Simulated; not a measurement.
A starting guess for SiGe:

```xyz
16
Lattice="6.7933 3.9221 0.0000 -6.7933 3.9221 0.0000 -4.5289 0.0000 6.4048" Properties=species:S:1:pos:R:3 pbc="T T T"
Si     0.0000     0.0000     0.0000
Ge    -5.6611     1.9611     5.6042
Ge     0.0000     3.9221     0.0000
Ge    -5.6611     5.8832     5.6042
Ge    -3.3966     1.9611     0.0000
Ge    -9.0577     3.9221     5.6042
Ge     3.3966     1.9611     0.0000
Si    -2.2644     3.9221     5.6042
Si    -5.6611     1.9611     3.2024
Si    -6.7933     3.9221     2.4018
Si     1.1322     1.9611     3.2024
Ge     0.0000     3.9221     2.4018
Si    -2.2644     0.0000     3.2024
Si    -3.3966     1.9611     2.4018
Ge    -2.2644     3.9221     3.2024
Si    -3.3966     5.8832     2.4018
```

Task: What pressure and largest force component does plane-wave PAW PBE find here?

Result: 2.4 GPa and 0.51 eV/Å.

Task: Cell and atoms are relaxed under the start's symmetry. What changes?

Result: The volume grows by 3.0 % and the energy changes by -13 meV/atom; space group Cm. Structure at the end of this first relaxation, on a coarse k-mesh:
```xyz
16
Lattice="6.8593 3.9609 0.0007 -6.8593 3.9609 -0.0007 -4.5722 0.0000 6.4688" Properties=species:S:1:pos:R:3 pbc="T T T"
Si     0.0012     0.0000     0.0296
Ge    -5.6999     1.9533     5.6381
Ge     0.0296     3.9609    -0.0096
Ge    -5.6999     5.9685     5.6381
Ge    -3.4452     1.9552     0.0217
Ge    -9.1760     3.9609     5.6385
Ge     3.4142     2.0056     0.0224
Si    -2.2853     3.9609     5.6599
Si    -5.7005     2.0034     3.2132
Si    -6.8582     3.9609     2.4244
Si     1.1589     1.9575     3.2139
Ge     0.0311     3.9609     2.4479
Si    -2.2889     0.0000     3.2050
Si    -3.4447     1.9547     2.4466
Ge    -2.3162     3.9609     3.2442
Si    -3.4447     5.9671     2.4466
```

The start of the workflow was typed in or built on a structure type; neither database checked (COD, Materials Project) lists it. Its standing as an ambient phase is unchecked. The cell was relaxed with PBE under the symmetry of its start; whether a distortion lowers the energy is not shown.

Potentials: the earlier of the program's two PAW sets.
